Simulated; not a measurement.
BaTiO3 (R3m), relaxed with LDA (plane waves, PAW): a = b = 5.5762 Å, c = 6.8415 Å, α = β = 90.00°, γ = 120.00°.

```
Property                              Result
------------------------------------  ------
gap (eV)                                2.15
ΔH_f (eV/atom)                         -3.33
B₀ by P(V) fit (GPa)                     150
K_Hill (GPa)                             146
G_Hill (GPa)                            69.9
ε∞                                      6.26
ε0                                      90.3
highest Γ mode, no LO–TO term (cm⁻¹)     511
Θ_D (K)                                  480
```

**Question.** The same phase is relaxed and computed with r²SCAN in the same code. What are the cell and these values now?

**Answer.** a = b = 5.6806 Å, c = 6.9940 Å, α = β = 90.00°, γ = 120.00°.

gap (eV): 2.87
ΔH_f (eV/atom): -3.38
B₀ by P(V) fit (GPa): 116
K_Hill (GPa): 115
G_Hill (GPa): 53.4
ε∞: 5.25
ε0: 39.2
highest Γ mode, no LO–TO term (cm⁻¹): 540
Θ_D (K): 424

Not the usual ambient phase: BaTiO3, R3m (Ba on 3a, Ti on 3a, O on 9b). All cells were relaxed under the symmetry of their starts (and spin orders); stability against distortions was not tested throughout. Named crystals with no word on spin ran without spin polarisation. Scalar-relativistic: spin–orbit coupling is off unless named, which matters more the heavier the elements.

Potentials: the earlier of the program's two PAW sets. The files were generated under PBE; for other functionals the program regenerates the frozen cores, and for LDA and PBEsol the local potential too.

The program is a plane-wave DFT code.

Formation energies count from the lowest solids of the elements computed at the same level, not from gases.
